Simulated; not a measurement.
The numbers come from plane-wave PAW DFT: r2SCAN, no spin polarisation, 500 eV, 2×5×4 (shifted by 0.5, 0.5, 0.5 steps) k points, gaussian occupations (width 0.0138 eV). Nothing was relaxed.

Computed maps in the lattice plane spanned by b (left to right, 4.22 Å, 13 points from zero) and c (bottom to top, 5.34 Å, 16 points from zero), 109° apart, at height 0.006 along a. The fields are smooth PAW ones with compensation charges, not the true ones near nuclei.

Valence density. Digits on a logarithmic scale: 0 up to 0.03 e/Å³, each further digit a factor of 1.6, 9 from 1.3 e/Å³ up:
```
3345665666543
3456642466543
3456632566543
4456655665443
4456666665554
5445555566777
6444445579999
7433334699999
6333335899999
4322235899998
3222235799985
2222234577653
2222233444433
2222344444433
2233455555433
2334566665443
```

Q: The cell is Y3Si5. Which atoms lie within 0.2 Å of this plane, and where (fractions of b and c)?

A: Y at (0.75, 0.44), Si at (0.45, 0.84). The whole cell:
```yaml
crystal:
  lattice:
    - [-13.98123, 0.14382, -0.08670]
    - [0.04293, -4.21191, 0.16882]
    - [0.00968, 1.90276, 4.99123]
  atoms:
    - { symbol: Y, position: [0.00560, 0.74852, 0.44266] }
    - { symbol: Si, position: [0.83535, 0.30045, 0.57895] }
    - { symbol: Si, position: [0.15785, 0.33617, 0.56894] }
    - { symbol: Si, position: [0.64705, 0.87193, 0.76475] }
    - { symbol: Si, position: [0.35748, 0.87846, 0.78238] }
    - { symbol: Si, position: [0.49932, 0.69908, 0.52231] }
    - { symbol: Si, position: [0.00605, 0.44797, 0.83536] }
    - { symbol: Y, position: [0.35320, 0.18901, 0.42651] }
    - { symbol: Y, position: [0.64263, 0.24833, 0.38753] }
    - { symbol: Y, position: [0.49473, 0.54147, 0.03487] }
    - { symbol: Y, position: [0.85241, 0.04311, 0.02627] }
    - { symbol: Y, position: [0.15193, 0.02536, 0.98110] }
    - { symbol: Si, position: [0.70508, 0.49465, 0.93631] }
    - { symbol: Si, position: [0.29694, 0.49744, 0.92027] }
    - { symbol: Si, position: [0.78482, 0.65467, 0.41038] }
    - { symbol: Si, position: [0.21776, 0.70939, 0.47060] }
```

Origin: a cell with some sites substituted, so it need not be a known compound. Caveats: the k mesh is coarse if the cell is a metal; atoms or cell far from equilibrium.

Cost: the run behind this (16 atoms in its input) took 2.5 min of wall time on 2 threads (processor not recorded). The program was a development build.
